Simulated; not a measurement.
The relaxed structure here is a generated cell of InP: the first start was made by a random draw of sites in a space group, and the end was not matched to a known phase here, so it may be hypothetical. Known forms of InP include space group No. 216.

The end point of a relaxation of InP. Space group P-1 (No. 2). These are PBE (plane waves to 420 eV, PAW, scalar-relativistic) values and carry that method's errors.

Space group P-1 (No. 2); a = 5.463 Å, b = 6.075 Å, c = 6.245 Å, α = 114.18°, β = 90.44°, γ = 91.65°

```csv
atom,site,symmetry,x,y,z
In,1g,-1,0.0000,0.5000,0.5000
In,1c,-1,0.0000,0.5000,0.0000
In,2i,1,0.4951,0.3811,0.2124
P,2i,1,0.0478,0.0005,0.6717
P,2i,1,0.4515,0.0442,0.6860
```

For InP, the volume per atom is 23.62 Å³. The band gap comes out as zero (metallic) and the density of states at the Fermi level is about 0.36 states/eV/atom (0.05 eV Fermi–Dirac broadening, 9×9×8 k-mesh). The shortest distances comes out as P–P 2.20 Å; In–P 2.78 Å; In–In 3.12 Å. The k-mesh is 9×9×8.

Band energies at high-symmetry points (eV from the Fermi level; labels of this space group; no spin-orbit coupling), from −5 eV up to 2.5 eV:

```
point                                                                              energies
-----  ------------------------------------------------------------------------------------
Γ                  -4.67 -4.05 -3.48 -2.81 -2.25 -1.60 -0.97 -0.69 0.61 0.87 1.54 2.25 2.36
X           -4.75 -4.44 -3.80 -3.71 -3.29 -2.99 -2.65 -2.55 -2.40 -2.07 1.30 1.95 2.18 2.34
Y                 -3.78 -3.09 -2.63 -2.39 -2.26 -1.49 -0.67 -0.60 -0.23 0.83 0.97 1.21 1.57
Z                  -4.30 -4.05 -3.27 -2.78 -2.61 -2.28 -1.99 -1.33 0.14 0.55 0.94 1.20 2.14
R2                  -3.60 -3.45 -2.62 -2.54 -1.72 -1.68 -0.36 0.26 0.29 1.04 1.87 1.98 2.41
T2                     -3.43 -3.07 -2.67 -2.57 -1.84 -1.31 -0.60 -0.57 -0.49 1.16 1.40 2.32
U2     -4.39 -3.18 -2.90 -2.27 -2.26 -1.66 -1.45 -0.92 -0.82 -0.52 0.34 1.50 1.83 2.00 2.53
V2            -3.83 -3.70 -3.12 -2.87 -2.31 -2.06 -1.12 -0.95 1.43 1.46 1.81 1.82 2.25 2.34
```

No spin polarisation in the result.

It was reached from a disturbed copy of a Cccm (No. 66) cell, against which it lies -0.32 eV/atom.
